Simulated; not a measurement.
LiF (zinc blende, F-43m) at seven volumes, PBEsol in a plane-wave PAW code, scaled uniformly. One row is withheld.

```csv
V (Å³/atom),P (GPa),gap on the k-mesh (eV)
9.108,6.24,8.20
9.408,3.82,8.01
9.709,1.76,7.84
10.009,-0.01,7.68
10.309,-1.51,7.53
10.609,?,?
10.910,-3.92,7.25
```

Fit the shown pressures and predict the withheld one.

Third-order Birch–Murnaghan: P = (3/2)B₀(x^(7/2) − x^(5/2))[1 + (3/4)(B′ − 4)(x − 1)] with x = (V₀/V)^(2/3). Least squares on the six rows gives V₀ = 10.008 Å³/atom, B₀ = 54.36 GPa, B′ = 4.18. At V = 10.609, x = 0.9619 and P = -2.81 GPa. The run itself gave -2.81 GPa.

Do the same for the gap.

A parabola in y = ln(V/V₀) gives E_g = 7.68 + (-5.2)y + (3)y² eV; at y = 0.0583 that is 7.39 eV. The run gave 7.38 eV.

The start of the workflow was typed in or built on a structure type; neither database checked (COD, Materials Project) lists it. It is not the phase usual at ambient conditions (space group No. 225). The cell was relaxed with PBEsol under the symmetry of its start; whether a distortion lowers the energy is not shown.

Potentials: the earlier of the program's two PAW sets. The files were generated under PBE; for other functionals the program regenerates the frozen cores, and for LDA and PBEsol the local potential too.
